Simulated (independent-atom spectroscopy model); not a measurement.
## Neutron scattering length density of KBF₄

Material: KBF₄, density 2.633 g/cm³ (from a DFT-relaxed cell). Computed from tabulated neutron scattering lengths and cross sections; absorption goes as the wavelength, and magnetic scattering is left out.

Wavelength 6 Å.

```
Scattering length density                                : 3.98 × 10⁻⁶ Å⁻²
Absorption coefficient                                   : 32.3 cm⁻¹
Incoherent coefficient                                   : 0.0248 cm⁻¹
N × coherent cross section (no crystal structure)        : 0.268 cm⁻¹
1/e length, absorption and incoherent                    : 0.309 mm
X-ray scattering length density at Cu Kα (rₑNΣf₁, Henke) : 21.6 × 10⁻⁶ Å⁻²
```
